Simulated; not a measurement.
Q: CrF$_{2}$ in space group P2_1/c (No. 14; Cr on 2a, F on 4e) is relaxed with DFT-PBE with PAW potentials. What lattice parameters of the conventional cell result?

A: a = 3.678 Å, b = 4.724 Å, c = 5.535 Å, β = 120.1°.

Q: Give the free coordinates with the occupied sites.

A: In one choice of origin and axes:

| atom | site | symmetry | x | y | z |
|---|---|---|---|---|---|
| Cr | 2a | -1 | 0.0000 | 0.0000 | 0.0000 |
| F | 4e | 1 | 0.2324 | 0.2988 | 0.2913 |

Q: Is it a metal or does it have a gap at this level?

A: A gap of 0.95 eV, indirect.

The workflow started from a Materials Project entry (that database holds measured and hypothetical structures alike); the Crystallography Open Database files this formula in space group No. 14, but the cells were not matched. Its standing as an ambient phase is unchecked. The PBE relaxation kept the symmetry of its start; whether a distortion lowers the energy is not shown. The final state is ferromagnetic, chosen from 5 collinear starts compared on coarse meshes (ties went to the first, and starts can fall back to one state), not a proven ground state. No Hubbard U is applied. A crystal of weakly bound layers computed without a dispersion correction: the cell and the soft elastic constants depend strongly on that.

Potentials: the later of the program's two PAW sets.
